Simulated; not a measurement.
AlSiCN in space group R3m (No. 160; Al on 3a, N on 3a, Si on 3a, C on 3a), DFT-PBEsol with PAW potentials, all energies at zero smearing, with the estimated change up to a 700 eV cutoff added, with one set of potentials and settings (totals compare only within such a set). Cell of 4 atoms (1 Al, 1 N, 1 Si, 1 C): -1772.811 eV.

```csv
element,reference phase,E (eV/atom)
Al,"Fm-3m, 1 atoms in the cell",-524.5507
N,"P2_13, 8 atoms in the cell",-378.4882
Si,"Fd-3m, 2 atoms in the cell",-621.4920
C,"P6_3/mmc, 4 atoms in the cell",-246.6950
```

Formation energy per atom, worked out: (-1772.811 − 1×(-524.5507) − 1×(-378.4882) − 1×(-621.4920) − 1×(-246.6950))/4 = -0.396 eV/atom (-38 kJ per mol of atoms), at 0 K, without zero-point energy or fitted corrections.

The start of the workflow was typed in or built on a structure type; neither database checked (COD, Materials Project) lists it. Whether it is the stable phase at ambient conditions was not checked. Symmetry was held in the PBEsol relaxation; its stability against distortions is not shown here. The references are the lowest solids computed at this level, not always the standard phases (solids in place of the gases).

Potentials: the later of the program's two PAW sets.
